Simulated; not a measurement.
RbCl (CsCl type, Pm-3m), a = b = c = 3.9326 Å, α = β = γ = 90.00°.

Relaxed with r²SCAN. Plane-wave PAW r²SCAN gives a gap of 5.76 eV.

Question: What gap does HSE06 give on the same cell (PAW)?

Answer: 6.32 eV, 0.56 eV more. The hybrid was solved on a coarser mesh and at special points; its gap is the smallest among all of these.

```
k  v1 r²SCAN  c1 r²SCAN  v1 HSE06  c1 HSE06
-  ---------  ---------  --------  --------
Γ      -0.09       5.76     -0.10      6.32
R      -1.23      10.37         …         …
M       0.00       6.85         …         …
X      -0.20       8.18         …         …
```

Question: Top valence (v1) and lowest conduction level (c1) in eV from each method's valence maximum (which need not be a listed point): supply the withheld HSE06 values.

Answer: 
- M, v1 HSE06: 0.00
- M, c1 HSE06: 7.56
- X, v1 HSE06: -0.21
- X, c1 HSE06: 9.02
- R, v1 HSE06: -1.29
- R, c1 HSE06: 11.10

Cost on shared cores: the r²SCAN run (SCF on a 7×7×7 mesh, then bands and DOS) roughly 19 core-seconds, the HSE06 run (SCF on 5×5×5, then a few points) roughly 60 core-seconds; the tasks are unlike.

The first step of the workflow began from a Materials Project structure, measured or hypothetical; the Crystallography Open Database files this formula in space group No. 221, but the cells were not matched. It is not the phase usual at ambient conditions (space group No. 225). The cell was relaxed with r²SCAN under the symmetry of its start; phonons on a q-mesh show no instability. Scalar-relativistic: spin–orbit coupling is off unless named, which matters more the heavier the elements.

Potentials: the later of the program's two PAW sets.
